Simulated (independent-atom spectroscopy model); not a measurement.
Electron backscattering and penetration of MgRh

Material: MgRh, density 7.097 g/cm³ (from a cell in the Crystallography Open Database). Simulated by single-scattering Monte Carlo in a thick homogeneous target (6000 tracks per energy, so values carry statistical noise): Dirac partial-wave elastic cross sections of free atoms and continuous slowing down by the Joy-Luo formula, without straggling or secondary electrons. Tracks are followed down to 3 % of the beam energy or 100 eV, whichever is larger.

Beam tilt 60° from the normal.

```
beam (keV)  backscatter coefficient  mean exit energy / beam energy  depth holding 99 % of tracks (nm)  median deposition depth (nm)  radius holding 90 % of exits (nm)
        15                     0.54                            0.79                                730                           190                                430
        25                     0.54                            0.80                               1600                           440                               1000
        50                     0.54                            0.80                               5400                          1400                               3100
```

Run: 2.1 s of CPU time on 1 thread of Intel(R) Xeon(R) Processor @ 2.60GHz (shared host), peak memory 0.87 GiB.
